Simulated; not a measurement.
Mg₂Ge:
```xyz
3
Lattice="0.0000 3.1835 3.1835 3.1835 0.0000 3.1835 3.1835 3.1835 0.0000" Properties=species:S:1:pos:R:3 pbc="T T T"
Ge     0.0000     0.0000     0.0000
Mg     1.5917     1.5917     1.5917
Mg     4.7752     4.7752     4.7752
```

Relaxed with r²SCAN. Special points in fractions of this cell's reciprocal vectors: Γ (0.000, 0.000, 0.000); X (0.500, 0.000, 0.500); U (0.625, 0.250, 0.625); K (0.375, 0.375, 0.750); L (0.500, 0.500, 0.500); W (0.500, 0.250, 0.750).

### Question
List the band energies nearest the valence-band maximum at these points for r²SCAN (plane waves, PAW).

### Answer
In eV from the valence-band maximum; about four levels below and three above (degenerate sets whole), none deeper than 8.9 eV; points with the same levels are listed once.

```
k                    below                above
-  -----------------------  -------------------
Γ           0.00 0.00 0.00  1.67 3.18 3.18 3.18
X  -8.37 -4.63 -2.09 -2.09  0.44 1.00 8.68 8.68
U  -8.40 -4.17 -3.58 -1.74       1.08 3.58 6.64
L  -8.86 -4.97 -0.76 -0.76       1.56 3.11 3.11
W  -8.34 -3.74 -3.74 -2.76  3.12 4.25 4.30 4.30
```

Space group Fm-3m (anti-fluorite). The r²SCAN relaxation kept the symmetry of its start; of distortions, only those at the zone centre were tested. Spin–orbit coupling is left out wherever it is not named.

Potentials: the later of the program's two PAW sets.
